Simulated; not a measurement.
**Rb$_{2}$YTlF$_{6}$: reading a single point**

```xyz
10
Lattice="-0.0231 4.3453 4.3614 4.3969 -0.0318 4.3701 4.4218 4.3789 -0.0567" Properties=species:S:1:pos:R:3 pbc="T T T"
F     2.0558    4.2936    4.4361
F     4.4661    2.0037    4.3547
F     6.5818    4.3465    4.4334
F     4.5078    6.4642    4.3797
F     4.4230    4.4152    2.0459
F     4.2786    4.1436    6.6397
Tl    4.4664    4.4567    4.2307
Y     4.4199    4.2286    0.1641
Rb    2.4971    1.8388    2.3251
Rb    6.6469    6.3995    6.3920
```

Level: PBE, no spin polarisation; 420 eV; 4×4×4 (shifted by 0, 0.5, 0.5 steps) mesh; fermi-dirac occupations (width 0.1 eV); the program, fixed geometry.

Q: Which element gives electrons and which takes them?

A: Bader charges in e: Rb +0.87, Y +2.24, Tl +0.93, F -0.84 to -0.79. In the mean Y gives up most and F takes most.

Q: Is it stable against the elements?

A: -2.61 eV an atom against the elements' usual phases (free molecules for gases, crystals otherwise, with no correction for O₂ or N₂), so it is bound against them; other compounds may still compete. Relaxing would lower it.

Q: What is the band gap?

A: The gap on the k mesh is 3.05 eV; the mesh may miss the band edges, so the true gap of this level can be smaller.

Q: What is the character of the valence top and the conduction bottom?

A: Within 0.7 eV of the edges, the states project mainly on Tl s (52 %) and F p (25 %) below the gap and on Y d (44 %), Rb s (14 %) and Tl p (14 %) above it.

Q: Where is the largest force?

A: The largest is on Y8: 5.80 eV/Å, components (-0.36, 0.92, -5.71). It makes 165° with the line to a nearest neighbour, F5 at 1.89 Å, pointing away from it.

Q: What do density and ELF say about some of the short contacts?

A: F–Y at 1.89 Å: least valence density 0.95 e/Å³ and ELF 0.21 there. F–Tl at 2.01 Å: least valence density 0.73 e/Å³ and ELF 0.15 there. F–Rb at 2.72 Å: least valence density 0.14 e/Å³ and ELF 0.05 there, a closed-shell (ionic or weak) contact. These are pseudo-fields; inside the PAW spheres they differ from the all-electron ones.

Q: What does the stress say?

A: The pressure is 20.7 GPa (compression positive), so with the atoms held at these fractions the cell would first expand; the forces are large, so a full relaxation may end otherwise. The principal stresses 17.2, 21.1, 23.7 GPa differ, so its shape would change too.

Origin: a cell with some sites substituted, so it need not be a known compound. Caveats: an odd or shifted mesh can miss the band edges, so this level's true gap may be smaller; no spin-orbit coupling, which can shift this gap by tenths of an eV; atoms or cell far from equilibrium.

The run behind this (10 atoms in its input) took 91 s of wall time on 2 threads (processor not recorded). The program was a development build.
